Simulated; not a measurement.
The cell whose phonons are given is a generated cell of Ta: the first start was made by placing the elements on the sites of a structure type, and the end was not matched to a known phase here, so it may be hypothetical. Known forms of Ta include space group No. 229.

Phonons of a relaxed structure of Ta by density-functional perturbation theory (low response-accuracy setting, no LO–TO term) at Γ and zone-boundary points with q components 0 or ½ of the primitive reciprocal vectors. All values below come from PBE (plane waves to 420 eV, PAW, scalar-relativistic). Γ-centred k-mesh 20×20×10, Fermi–Dirac smearing 0.05 eV. The values are rounded to 5 cm⁻¹; in metals and narrow-gap cells they move by 10 % and more with mesh and smearing.

```
CELL_PARAMETERS angstrom
      1.36664    -2.74890     0.00000
      1.36664     2.74890     0.00000
      0.00000     0.00000     4.97165
ATOMIC_POSITIONS crystal
  Ta 0.86615 0.13385 0.25000
  Ta 0.13385 0.86615 0.75000
```

Space group Cmcm (No. 63), AFLOW prototype A_oC4_63_c (A20).

```json
[
 {"q": "Γ", "wavenumbers (cm⁻¹; i marks imaginary)": "85i, 0 (×3), 105, 180"},
 {"q": "S (½, 0, 0)", "wavenumbers (cm⁻¹; i marks imaginary)": "55, 100, 120, 140, 180, 185"},
 {"q": "Y (½, ½, 0)", "wavenumbers (cm⁻¹; i marks imaginary)": "65i, 80, 110, 120, 140, 145"},
 {"q": "Z (0, 0, ½)", "wavenumbers (cm⁻¹; i marks imaginary)": "55i (×2), 65 (×2), 125 (×2)"}
]
```

Question: What do these wavenumbers say about the structure?

Answer: It is dynamically unstable: imaginary modes at Γ (85i cm⁻¹), Y (½, ½, 0) (65i cm⁻¹), Z (0, 0, ½) (55i cm⁻¹).

Question: The atoms are displaced along the most unstable mode at Γ (largest move 0.15 Å) and cell and atoms are relaxed. What results?

Answer: The pattern moves Ta by 1.00 (largest amplitude of each element, relative to the largest of all) and lowers the symmetry to P2₁/m (No. 11) in a cell of 2 atoms. On relaxation it does not go back: it reaches Im-3m (No. 229), bcc (W type), 0.21 eV/atom below the parent; volume -2.1 %.

```cif
data_Ta2
_chemical_formula_sum 'Ta2'
_space_group_name_H-M_alt 'Im-3m'
_space_group_IT_number 229
_space_group_name_Hall '-I 4 2 3'
_cell_length_a 3.31974
_cell_length_b 3.31974
_cell_length_c 3.31974
_cell_angle_alpha 90.000
_cell_angle_beta 90.000
_cell_angle_gamma 90.000
loop_
_atom_site_label
_atom_site_type_symbol
_atom_site_symmetry_multiplicity
_atom_site_Wyckoff_symbol
_atom_site_fract_x
_atom_site_fract_y
_atom_site_fract_z
_atom_site_occupancy
Ta1 Ta 2 a 0.00000 0.00000 0.00000 1
```
(The calculation used a cell of 1 atom; values per cell refer to that cell.)

No spin polarisation in the result.
